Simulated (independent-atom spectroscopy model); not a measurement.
## LaCo₂As₂: neutron scattering length density

Material: LaCo₂As₂, density 7.859 g/cm³ (from a DFT-relaxed cell). Calculated from tabulated bound coherent scattering lengths (real part) and cross sections, with absorption scaled as 1/v; nuclear scattering only.

Input settings:

```yaml
task: "neutron"
elements: ["La", "Co", "As"]
counts: [1, 2, 2]
density: 7.859   # g/cm^3
wavelength: 6.0   # A
hydrogen: "none present"
```

Wavelength 6 Å.

```
Scattering length density                                : 3.07 × 10⁻⁶ Å⁻²
Critical q                                               : 0.0124 Å⁻¹
Absorption coefficient                                   : 3.59 cm⁻¹
Incoherent coefficient                                   : 0.126 cm⁻¹
N × coherent cross section (no crystal structure)        : 0.244 cm⁻¹
1/e length, absorption and incoherent                    : 2.69 mm
X-ray scattering length density at Cu Kα (rₑNΣf₁, Henke) : 55.4 × 10⁻⁶ Å⁻²
```
